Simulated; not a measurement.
Data:

EuPd2:
```xyz
6
Lattice="0.0000 3.8810 3.8810 3.8810 0.0000 3.8810 3.8810 3.8810 0.0000" Properties=species:S:1:pos:R:3 pbc="T T T"
Eu     5.8216     5.8216     5.8216
Eu     3.8810     3.8810     3.8810
Pd     2.9108     2.9108     0.9703
Pd     2.9108     0.9703     2.9108
Pd     0.9703     0.9703     0.9703
Pd     0.9703     2.9108     2.9108
```
The run is spin-polarised.

This is the r²SCAN-relaxed structure.

### Question
All from r²SCAN in a plane-wave PAW code, unless another level is named. Predict the magnetic order.

### Answer
ferromagnetic.

Space group Fd-3m (cubic Laves (MgCu2 type)). The first step of the workflow began from a Materials Project structure, measured or hypothetical; the Crystallography Open Database copy checked does not list it. COD files the formula under space group No. 139, so this cell is another polymorph or a model. Its standing as an ambient phase is unchecked. Symmetry was held in the r²SCAN relaxation; its stability against distortions is not shown here. Magnetic state: ferromagnetic, chosen from 4 collinear starts compared on coarse meshes (ties went to the first, and starts can fall back to one state), not a proven ground state. The 4f shell is in the valence, and the state reached may lie above the lowest one. Other orbital occupations within this spin state were not tried. No Hubbard U is applied. Scalar-relativistic: spin–orbit coupling is off unless named, which matters more the heavier the elements.

Potentials: the later of the program's two PAW sets.
